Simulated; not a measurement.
# SmP, first-principles data

SmP:
```cif
data_PSm
_chemical_formula_sum 'Sm1 P1'
_space_group_name_H-M_alt 'P 1'
_space_group_IT_number 1
_cell_length_a 4.05922
_cell_length_b 4.05922
_cell_length_c 4.05922
_cell_angle_alpha 60.000
_cell_angle_beta 60.000
_cell_angle_gamma 60.000
loop_
_space_group_symop_operation_xyz
  'x, y, z'
loop_
_atom_site_label
_atom_site_type_symbol
_atom_site_fract_x
_atom_site_fract_y
_atom_site_fract_z
_atom_site_occupancy
Sm1 Sm 0.00000 0.00000 0.00000 1
P1 P 0.50000 0.50000 0.50000 1
```
Starting moments (μB, in the order of the atoms Sm P): 5.4 -0.3.

Space group Fm-3m (No. 225), rock salt; conventional cell a = b = c = 5.7406 Å, α = β = γ = 90.00°.

Method: PBEsol in a plane-wave PAW code. The cell and atoms are relaxed at this level. Other levels are named where they apply.

**Cell and energy**

```
Quantity             Result
---------------  ----------
Volume per atom    23.65 Å³
Density          6.37 g/cm³
```

**Electronic structure**

```
Quantity                                                                    Value
------------------------------------  -------------------------------------------
Electronic character                                            metallic (no gap)
Density of states at the Fermi level  5.3 states/eV per atom (mean over ±0.08 eV)
```

**Magnetism**

```
Property                                                 Value
----------------------------------------  --------------------
Magnetic order                                   ferromagnetic
Net moment                                    2.56 μB per atom
```

**Charges**

```
Item                        Result
-------------  -------------------
Bader charges  Sm +1.43, P -1.43 e
```

The workflow started from an entry of the Crystallography Open Database (COD). Whether it is the stable phase at ambient conditions was not checked. The cell was relaxed with PBEsol under the symmetry of its start; whether a distortion lowers the energy is not shown. The final state is ferromagnetic, the only order run, not a proven ground state. The cell computed holds one magnetic atom, so no antiferromagnetic order was within reach. Caveat: open 4f shells can settle in a state that is not the lowest. No Hubbard U is applied. Spin–orbit coupling is left out wherever it is not named.

Potentials: the later of the program's two PAW sets.
